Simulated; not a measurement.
Steps from a short run of molecular dynamics on a 1×1×1 supercell (4 atoms) of CdHgSe2 (ordering on zincblende), relaxed with r2SCAN; forces from r2SCAN, 4×4×4 mesh, Fermi-Dirac smearing of 0.112 eV, a Langevin thermostat at fixed volume, set at 1300 K. Computed, non-magnetic; the trajectory is short and the cell small, so nothing here is a converged average. The structure comes from a prototype and may be hypothetical.

Cell vectors in Å:
```
 2.1799  1.2586  7.0964
-2.1799  1.2586  7.0964
 0.0000 -2.5172  7.0964
```

Task: At 9 fs the positions in Å are
```
Cd   2.152   1.248   7.151
Hg   0.014  -0.012  10.620
Se   0.008  -0.022   7.941
Se  -0.015   0.049  18.638
```
What are the forces, and how far does the free energy (smearing included) lie above that of step 0, with the atoms on their sites?

Result: 5.1 meV an atom; forces in eV/Å:
```
Cd   0.174  -0.049  -0.287
Hg  -0.103   0.168   0.054
Se  -0.195   0.099   0.118
Se   0.125  -0.218   0.116
```

Task: At 12 fs the positions in Å are
```
Cd   2.143   1.243   7.168
Hg   0.017  -0.014  10.614
Se   0.012  -0.023   7.932
Se  -0.017   0.062  18.637
```
What are the forces, and how far does the free energy (smearing included) lie above that of step 0, with the atoms on their sites?

Result: 8.6 meV an atom; forces in eV/Å:
```
Cd   0.246  -0.022  -0.382
Hg  -0.128   0.201   0.074
Se  -0.272   0.083   0.166
Se   0.154  -0.262   0.143
```

Task: At 24 fs the positions in Å are
```
Cd   2.116   1.225   7.247
Hg   0.031  -0.019  10.593
Se   0.019  -0.048   7.906
Se  -0.028   0.110  18.643
```
What are the forces, and how far does the free energy (smearing included) lie above that of step 0, with the atoms on their sites?

Result: 31.3 meV an atom; forces in eV/Å:
```
Cd   0.489  -0.017  -0.716
Hg  -0.254   0.306   0.171
Se  -0.530   0.128   0.317
Se   0.296  -0.417   0.228
```

Task: At 30 fs the positions in Å are
```
Cd   2.102   1.222   7.281
Hg   0.038  -0.022  10.586
Se   0.031  -0.064   7.891
Se  -0.024   0.141  18.648
```
What are the forces, and how far does the free energy (smearing included) lie above that of step 0, with the atoms on their sites?

Result: 47.4 meV an atom; forces in eV/Å:
```
Cd   0.656  -0.060  -0.830
Hg  -0.291   0.352   0.193
Se  -0.698   0.199   0.399
Se   0.333  -0.492   0.238
```

Task: At 45 fs the positions in Å are
```
Cd   2.076   1.238   7.330
Hg   0.053  -0.011  10.589
Se   0.014  -0.096   7.860
Se  -0.024   0.193  18.683
```
What are the forces, and how far does the free energy (smearing included) lie above that of step 0, with the atoms on their sites?

Result: 73.1 meV an atom; forces in eV/Å:
```
Cd   0.663  -0.450  -0.905
Hg  -0.365   0.388   0.151
Se  -0.698   0.633   0.643
Se   0.401  -0.571   0.111
```

Task: At 57 fs the positions in Å are
```
Cd   2.064   1.264   7.345
Hg   0.039  -0.003  10.599
Se  -0.012  -0.125   7.843
Se  -0.022   0.221  18.688
```
What are the forces, and how far does the free energy (smearing included) lie above that of step 0, with the atoms on their sites?

Result: 90.5 meV an atom; forces in eV/Å:
```
Cd   0.481  -1.066  -0.932
Hg  -0.304   0.398   0.096
Se  -0.496   1.277   0.765
Se   0.318  -0.609   0.071
```

Timing: the r2SCAN dynamics run behind this (4 atoms in its input) took 4.8 min (wall time) on 4 threads of Arm Neoverse V2, with a peak memory of 0.81 GiB. The command was `dft run input.yaml --threads 4 --pin off --max-ram 3686MiB --backend cpu --events-out ev --progress --plain --runs-dir out`. The host was shared, and the program was a development build.
